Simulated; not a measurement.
Starting cell, CaTiO$_{3}$ (cubic perovskite):

```xyz
10
Lattice="7.6819 0.0000 0.0000 3.8410 3.8410 0.0000 0.0000 0.0000 3.8410" Properties=species:S:1:pos:R:3 pbc="T T T"
Ca     0.0000     0.0000     0.0000
Ca     3.8410     0.0000     0.0000
Ti     1.9205     1.9205     1.9205
Ti     5.7615     1.9205     1.9205
O      7.6819     1.9205     1.9205
O      3.8410     1.9205     1.9205
O      1.9205     1.9205     0.0000
O      5.7615     1.9205     0.0000
O      1.9205     0.0000     1.9205
O      5.7615     0.0000     1.9205
```

A phonon eigenvector at M = (0.5, 0.5, 0.0) is frozen into this cell: atom i moves by Q times the vector below, so Q is the largest atomic displacement, in Å. The cell is held. (q is in reciprocal vectors of the primitive cell; the cell shown is doubled to hold the pattern.)

```
atom       x       y      z
----  ------  ------  -----
O5     1.000   0.000  0.000
O6    -1.000   0.000  0.000
O9     0.000  -1.000  0.000
O10    0.000   1.000  0.000
```

Atoms not listed stay in place.

Level of theory: PBEsol (plane waves to 420 eV, PAW, scalar-relativistic). k mesh 9×9×9 (Γ-centred), Fermi-Dirac smearing 0.05 eV. E stands for the smeared free energy. CaTiO3 is run without spin polarisation. CaTiO3 was relaxed with its symmetry unable to fall. This is a high-temperature form of CaTiO3. The zero of ΔE is the undisplaced structure.

```
Q (Å)    ΔE (meV/cell)
-------  -------------
-0.1000            414
-0.0833            282
-0.0667       withheld
-0.0500             98
-0.0333             43
-0.0167             11
0.0000               0
0.0167              11
0.0333              43
0.0500              98
0.0667        withheld
0.0833             282
0.1000             414
```

Problem. Fit an even polynomial form (powers 2, 4) to the given rows and predict ΔE at Q = -0.0667.

Solution. Least squares on the 11 given rows: ΔE = (38670)·Q² + (274400)·Q⁴, in meV/cell with Q in Å; root-mean-square residual 0.3 meV/cell. At -0.0667 the fit gives 177 meV/cell; the calculation gives 177 meV/cell, the same to the digits shown. The quadratic term alone would give 172 meV/cell.

(For displaced atoms, the force is minus the slope of the energy, and its curvature is a force constant, which sets phonon frequencies.)
